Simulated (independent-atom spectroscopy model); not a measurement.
Model calculation of the angle-resolved photoelectron peak ratio of a uniform film on a substrate, with effective attenuation lengths from TPP-2M inelastic mean free paths (nominal band gaps) corrected for elastic scattering by the single-scattering albedo, Dirac-Hartree-Slater cross sections, magic-angle geometry in the dipole approximation. Angles are from the surface normal. Film WS₂ (7.08 g/cm³) on SrTiO₃ (5.12 g/cm³), photon energy 5414.7 eV, peaks W 3d5/2 (film) and Ti 1s (substrate).

Attenuation lengths: 4.56 nm for the film peak in the film, 0.850 nm for the substrate peak in the film and 0.856 nm in the substrate.

Problem. The model is R = R∞·[1 − exp(−d/(L_f cos θ))]/exp(−d/(L_s cos θ)), with L_f and L_s the lengths of the film and substrate peaks in the film, and R∞ = 4.289 the ratio of the two bulk signals. How thick is the film?

```
emission angle (°)  film/substrate ratio
                 0                  39.7
                10                  42.1
                20                  50.5
                30                  70.7
                40                   122
                45                   179
                50                   294
```

Solution. d = 2.6 nm. At normal emission 1 − exp(−d/L_f) = 0.434 and exp(−d/L_s) = 0.0470, which gives R ≈ 39.7.
